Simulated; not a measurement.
CdTe:
```
CdTe
1.0
    0.00000     3.27934     3.27934
    3.27934     0.00000     3.27934
    3.27934     3.27934     0.00000
Cd Te
1 1
Direct
  0.00000   0.00000   0.00000
  0.75000   0.75000   0.75000
```

Relaxed with r²SCAN.

**Question.** Give charges and volumes of the independent atoms from Bader basins, DFT-r²SCAN with PAW potentials.

**Answer.** 

```tsv
atom	Bader charge (e)	Bader volume (Å³)
Cd1	+0.62	25.0
Te2	-0.62	45.6
```

Space group F-43m (zinc blende). Symmetry was held in the r²SCAN relaxation; of distortions, only those at the zone centre were tested. Scalar-relativistic: spin–orbit coupling is off unless named, which matters more the heavier the elements.

Potentials: the earlier of the program's two PAW sets. The files were generated under PBE; for other functionals the program regenerates the frozen cores, and for LDA and PBEsol the local potential too.
